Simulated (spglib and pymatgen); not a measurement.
CaCl2: tetragonal, a = 6.4052 Å, b = 6.4052 Å, c = 4.1843 Å, α = 90.00°, β = 90.00°, γ = 90.00°.

Q: Give the spacings of the planes (-1 3 -1) and (1 1 -1) and the angle between them.

A: d(-1 3 -1) = 1.823 Å, d(1 1 -1) = 3.073 Å, angle between normals 53.6°; both lie in the zone [-1 -1 -2].

Q: Give the spacings of the planes (3 -2 0) and (2 -1 -1) and the angle between them.

A: d(3 -2 0) = 1.776 Å, d(2 -1 -1) = 2.364 Å, angle between normals 35.0°; both lie in the zone [231].

Q: Compute d for (3 -2 2) and (301) and their interplanar angle.

A: d(3 -2 2) = 1.354 Å, d(301) = 1.902 Å, angle between normals 30.8°; both lie in the zone [-2 3 6].

Coordinates from mp-22904 of the Materials Project (computed, not measured). (spglib and pymatgen; tolerance 0.01 Å.)
